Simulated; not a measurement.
### Question
KH (rock salt, Fm-3m) is relaxed with PBE (plane waves, PAW). What lattice parameters of the conventional cell result?

### Answer
a = 5.697 Å.

### Question
Is it a metal or does it have a gap at this level?

### Answer
A gap of 3.43 eV, direct.

The first step of the workflow began from a Materials Project structure, measured or hypothetical; the Crystallography Open Database files this formula in space group No. 225, but the cells were not matched. Its standing as an ambient phase is unchecked. The PBE relaxation kept the symmetry of its start; whether a distortion lowers the energy is not shown.

Potentials: the later of the program's two PAW sets.
